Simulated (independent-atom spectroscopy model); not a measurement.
**X-ray reflectivity of Hf / SrTiO₃**

Simulated: specular X-ray reflectivity by Parratt recursion with Névot-Croce roughness and Henke factors; no beam divergence or background; θ is the grazing angle of incidence, not 2θ. Photon energy 8047.8 eV; layers from the top.

```
 layer  density (g/cm³)  thickness (nm)  roughness of its top (nm)
    Hf            11.57            29.5                       0.32
SrTiO₃             5.12       substrate                        0.7
```

| θ (°) | log₁₀ R |
| --- | --- |
| 0.08 | -0.01 |
| 0.11 | -0.02 |
| 0.14 | -0.02 |
| 0.17 | -0.03 |
| 0.2 | -0.04 |
| 0.23 | -0.05 |
| 0.26 | -0.05 |
| 0.29 | -0.07 |
| 0.32 | -0.08 |
| 0.35 | -0.10 |
| 0.38 | -0.14 |
| 0.41 | -0.23 |
| 0.44 | -0.56 |
| 0.47 | -0.74 |
| 0.5 | -1.05 |
| 0.53 | -1.34 |
| 0.56 | -1.21 |
| 0.59 | -1.47 |
| 0.62 | -1.88 |
| 0.65 | -1.68 |
| 0.68 | -1.66 |
| 0.71 | -1.99 |
| 0.74 | -2.29 |
| 0.77 | -2.06 |
| 0.8 | -2.02 |
| 0.83 | -2.28 |
| 0.86 | -2.63 |
| 0.89 | -2.45 |
| 0.92 | -2.33 |
| 0.95 | -2.47 |
| 0.98 | -2.83 |
| 1.01 | -2.86 |
| 1.04 | -2.65 |
| 1.07 | -2.66 |
| 1.1 | -2.90 |
| 1.13 | -3.17 |
| 1.16 | -3.03 |
| 1.19 | -2.90 |
| 1.22 | -2.99 |
| 1.25 | -3.26 |
| 1.28 | -3.39 |
| 1.31 | -3.22 |
| 1.34 | -3.16 |
| 1.37 | -3.30 |
| 1.4 | -3.54 |
| 1.43 | -3.56 |
| 1.46 | -3.42 |
| 1.49 | -3.41 |
| 1.52 | -3.57 |
| 1.55 | -3.77 |

The reflectivity stays below one half from 0.44° on. Away from its ends the grid shows 8 minima deeper than 0.02 in log₁₀ R, and log₁₀ R is -3.8 at 1.55°.
